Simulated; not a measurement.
**Computed properties of Yb**

Yb (fcc (Cu type), Fm-3m), a = b = c = 5.177 Å, α = β = γ = 90.00°; the cell used has 1 atom.

Space group Fm-3m (No. 225), fcc (Cu type); conventional cell a = b = c = 5.177 Å, α = β = γ = 90.00°.

Method: r²SCAN+D4 (plane waves, PAW). Geometry: relaxed at this level of theory. Other levels are named where they apply.

### Cell and energy

Volume per atom: 34.69 Å³
Density: 8.28 g/cm³

### Electronic structure

Electronic character: metallic (no gap)
Density of states at the Fermi level: 0.38 states/eV per atom (mean over ±0.08 eV)

### Magnetism

- Magnetic order = non-magnetic (starting moments vanished)

### Mechanics

- Elastic constants (relaxed ions, GPa) = C11 = 21.5, C12 = 18.8, C44 = 21.1
- Mechanical stability = stable (all eigenvalues of C positive)

Its a lies over 2 % below tabulated measurements. The 4f bands are all filled here, as in divalent Yb, so a change of valence does not explain it.

The r²SCAN+D4 relaxation kept the symmetry of its start. The workflow began spin-polarised and lost its moments. This fits the full 4f shell, which carries no moment. The volume lies over 15 % below that of the usual cell of this phase: another minimum, or an error of the functional. The 4f shell is in the valence. No Hubbard U is applied. The pairwise dispersion correction was not fitted to metals. As this level gives no gap, shear constants depend on the k-mesh and smearing (Fermi–Dirac, 0.1 eV here). Scalar-relativistic: spin–orbit coupling is off unless named, which matters more the heavier the elements.

Potentials: the later of the program's two PAW sets.
